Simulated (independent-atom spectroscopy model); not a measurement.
**ZnO: calculated X-ray and electron spectroscopy data**

Density 5.61 g/cm³ (nominal value); formula mass 81.4 g/mol; mass fractions Zn 80.3 %, O 19.7 %.

**Core-loss edges.** Calculated core-loss signals from Born partial cross sections, each subshell integrated from its own tabulated edge; fine structure, white lines and giant resonances are missing. Listed are K, p, d and f edges from 35 to 3200 eV; where a pair is split by more than 0.35 of the window only the lower edge is given, and overlap of windows is ignored.

Conditions: 300 keV beam, collection semi-angle 20 mrad, window 100 eV.

```
edge (eV)  assignment  relative intensity  cross section (b)
       89     Zn M2,3               100.0              20100
      532         O K                 8.0               1610
     1022     Zn L2,3                 6.5               1300
```

**X-ray fluorescence.** Calculated with the Sherman equation for a thick sample under monochromatic light: primary fluorescence only, ideal detector. Only a fixed set of main lines is modelled (Kα, Kβ; from Sc Lℓ, Lη, Lα, Lβ1-4,6,15, Lγ1-3; from Gd Mα and Mβ, which are rough), and Siegbahn partners within 80 eV are merged at their weighted mean. Lines under 1 keV or 0.3 % are left out.

Conditions: 17.479 keV photons, incidence 45°, take-off 45° from the surface.

```csv
energy (keV),assignment,relative intensity,depth (μm)
8.631,"Zn Kα1,2",100.0,15
9.572,"Zn Kβ1,3",15.5,17
```

The depth is the 1/e sampling depth of each line in this geometry.

**Photoelectron survey.** Peak areas are calculated for a homogeneous solid (computed cross sections, dipole angular factors, TPP-2M paths, tabulated binding energies of the elements, no chemical shifts). The TPP-2M gap parameter is 3.4 eV. Listed are full shells bound by more than 14 eV, with kinetic energy above 150 eV and area above 1 % of the strongest (a doublet is listed only if both partners pass the cuts on binding and kinetic energy, and then whole if its stronger partner passes 1 %); Auger lines and the 2s levels of N, O and F are left out, and shallow levels are bands in real solids.

Conditions: photon energy 1486.7 eV, 45° between source and analyser.

| binding energy (eV) | assignment | relative intensity |
| --- | --- | --- |
| 88.6 | Zn 3p3/2 | 21.6 |
| 91.4 | Zn 3p1/2 | 11.2 |
| 139.8 | Zn 3s | 11.0 |
| 532.0 | O 1s | 23.4 |
| 1021.8 | Zn 2p3/2 | 100.0 |
| 1044.9 | Zn 2p1/2 | 50.1 |
| 1196.2 | Zn 2s | 21.1 |

**Electron-excited X-ray lines.** Calculated thin-foil intensities (RBEB ionisation, xraylib yields and rates) for an ideal detector. Only a fixed set of main lines is modelled (Kα, Kβ; from Sc Lℓ, Lη, Lα, Lβ1-4,6,15, Lγ1-3; from Gd Mα and Mβ, which are rough), and Siegbahn partners within 80 eV are merged at their weighted mean. Lines under 0.5 % are left out.

Conditions: 60 keV beam, spectrum up to 40 keV.

Peaks as energy (keV) (assignment, relative intensity): 0.525 (O Kα1,2, 54.2), 0.884 (Zn Lℓ, 5.6), 0.907 (Zn Lη, 2.0), 1.012 (Zn Lα1,2, 100.0), 1.035 (Zn Lβ1, 38.9), 1.107 (Zn Lβ3,4, 5.2), 8.631 (Zn Kα1,2, 68.0), 9.572 (Zn Kβ1,3, 9.3).
